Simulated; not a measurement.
Computed with an electronic-structure code, DFT PBEsol, scalar-relativistic, plane waves, PAW.

Settings: cutoff 420 eV, Γ-centred mesh 10×10×10 on the computed 4-atom cell, Gaussian smearing of 0.10 eV; no spin polarisation.

```yaml
crystal:
  lattice:
    - [3.99697, 0.00000, 0.00000]
    - [0.00000, 3.99697, 0.00000]
    - [0.00000, 0.00000, 3.99697]
  atoms:
    - { symbol: Cd, position: [0.00000, 0.00000, 0.00000] }
    - { symbol: Pd, position: [0.00000, 0.50000, 0.50000] }
    - { symbol: Pd, position: [0.50000, 0.00000, 0.50000] }
    - { symbol: Pd, position: [0.52621, 0.52022, 0.01768] }
```

**Question.** Is this geometry at equilibrium? Which atom feels the largest force?

**Answer.** It isn't. Atom 4 (Pd) feels (-0.78, -0.61, -0.49) eV/Å, 1.104 eV/Å in size.

**Question.** Give all forces and the stress.

**Answer.**
| atom | Fx | Fy | Fz |
| --- | --- | --- | --- |
| Cd1 | 0.415 | 0.328 | -0.040 |
| Pd2 | 0.385 | -0.016 | 0.270 |
| Pd3 | -0.019 | 0.294 | 0.262 |
| Pd4 | -0.781 | -0.606 | -0.492 |
Stress (GPa, compression positive):
```
-4.18  0.40  0.30
 0.40 -4.16  0.22
 0.30  0.22 -4.14
```

Timing: the PBEsol single point behind this (4 atoms in its input) took 3.8 min of wall time on one thread (processor not recorded). Launch command: `dft run input.yaml --threads 1 --pin off --max-ram 1331MiB --backend cpu --events-out ev --progress --plain --runs-dir out`. The program was a development build.
